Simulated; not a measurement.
A starting guess for GePd:

```yaml
crystal:
  lattice:
    - [0.00000, 2.72640, 2.72640]
    - [2.72640, 0.00000, 2.72640]
    - [2.72640, 2.72640, 0.00000]
  atoms:
    - { symbol: Ge, position: [0.00000, 0.00000, 0.00000] }
    - { symbol: Pd, position: [0.50000, 0.50000, 0.50000] }
```

**Question.** What pressure does PBE (plane waves, PAW) find here?

**Answer.** -10.4 GPa.

**Question.** Cell and atoms are relaxed under the start's symmetry. What changes?

**Answer.** The volume shrinks by 12.7 % and the energy changes by -95 meV/atom; space group Fm-3m. Structure at the end of this first relaxation, on a coarse k-mesh:
```yaml
crystal:
  lattice:
    - [0.00000, 2.60610, 2.60610]
    - [2.60610, 0.00000, 2.60610]
    - [2.60610, 2.60610, 0.00000]
  atoms:
    - { symbol: Ge, position: [0.00000, 0.00000, 0.00000] }
    - { symbol: Pd, position: [0.50000, 0.50000, 0.50000] }
```

The cell is a constructed one: a structure type filled with these elements; neither database checked (COD, Materials Project) lists it. COD files the formula under space group No. 62, so this cell is another polymorph or a model. Its standing as an ambient phase is unchecked. The PBE relaxation kept the symmetry of its start; whether a distortion lowers the energy is not shown. The run is not spin-polarised.

Potentials: the later of the program's two PAW sets.
